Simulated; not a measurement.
## Property card for Li$_{3}$Sb

Li3Sb:
```cif
data_Li12Sb4
_chemical_formula_sum 'Li12 Sb4'
_space_group_name_H-M_alt 'Fm-3m'
_space_group_IT_number 225
_space_group_name_Hall '-F 4 2 3'
_cell_length_a 6.54958
_cell_length_b 6.54958
_cell_length_c 6.54958
_cell_angle_alpha 90.000
_cell_angle_beta 90.000
_cell_angle_gamma 90.000
loop_
_atom_site_label
_atom_site_type_symbol
_atom_site_symmetry_multiplicity
_atom_site_Wyckoff_symbol
_atom_site_fract_x
_atom_site_fract_y
_atom_site_fract_z
_atom_site_occupancy
Li1 Li 4 b 0.50000 0.50000 0.50000 1
Li2 Li 8 c 0.25000 0.25000 0.25000 1
Sb1 Sb 4 a 0.00000 0.00000 0.00000 1
```
(The calculation used a cell of 4 atoms; values per cell refer to that cell.)

Space group Fm-3m (No. 225); conventional cell a = b = c = 6.550 Å, α = β = γ = 90.00°.

Method: plane-wave PAW PBE. Geometry: relaxed at this level of theory. Other levels are named where they apply.

**Cell and energy**

- Volume per atom = 17.56 Å³
- Density = 3.37 g/cm³
- Formation energy from the elements (no fitted shifts) = -0.64 eV/atom

**Electronic structure**

- Band gap = 0.71 eV (indirect)
- Valence-band maximum = on the K–Γ line, 81 % of the way from K
- Conduction-band minimum = at X (3 equivalent valleys)
- Smallest direct gap on the standard path = 2.29 eV
- Electron effective mass = 0.28, 0.28, 0.79 mₑ (principal values)
- Weight of the conduction-edge state by species (Voronoi cells) = Li 83 %, Sb 17 %
- Hole effective mass = 0.13, 0.36, 3.1 mₑ (principal values)
- Weight of the valence-edge state by species (Voronoi cells) = Sb 66 %, Li 34 %

**Mechanics**

Bulk modulus (Birch–Murnaghan fit): 324 kbar
Pressure derivative B′: 3.8

The workflow started from a Materials Project entry (that database holds measured and hypothetical structures alike); the Crystallography Open Database files this formula in space group No. 225, but the cells were not matched. Whether it is the stable phase at ambient conditions was not checked. The cell was relaxed with PBE under the symmetry of its start; its stability against distortions is not shown here. The references are the lowest solids computed at this level, not always the standard phases. Scalar-relativistic: spin–orbit coupling is off unless named, which matters more the heavier the elements.

Potentials: the later of the program's two PAW sets.
